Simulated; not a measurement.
ScSi in space group Cmcm (No. 63; Sc on 4c, Si on 4c) at seven volumes, PBE in a plane-wave PAW code, shape and atoms relaxed at each. One row is withheld.

| V (Å³/atom) | P (GPa) |
|---|---|
| 16.517 | 11.61 |
| 17.061 | 7.13 |
| 17.606 | 3.29 |
| 18.150 | 0.00 |
| 18.695 | ? |
| 19.239 | -5.26 |
| 19.784 | -7.33 |

### Question
Fit the shown pressures and predict the withheld one.

### Answer
P = (3/2)B₀(x^(7/2) − x^(5/2))[1 + (3/4)(B′ − 4)(x − 1)] with x = (V₀/V)^(2/3). Least squares on the six rows gives V₀ = 18.150 Å³/atom, B₀ = 102 GPa, B′ = 4.10. At V = 18.695, x = 0.9805 and P = -2.84 GPa. The run itself gave -2.83 GPa.

The first step of the workflow began from a Materials Project structure, measured or hypothetical; the Crystallography Open Database copy checked does not list it. Whether it is the stable phase at ambient conditions was not checked. The cell was relaxed with PBE under the symmetry of its start; of distortions, only those at the zone centre were tested. No spin polarisation was allowed.

Potentials: the later of the program's two PAW sets.
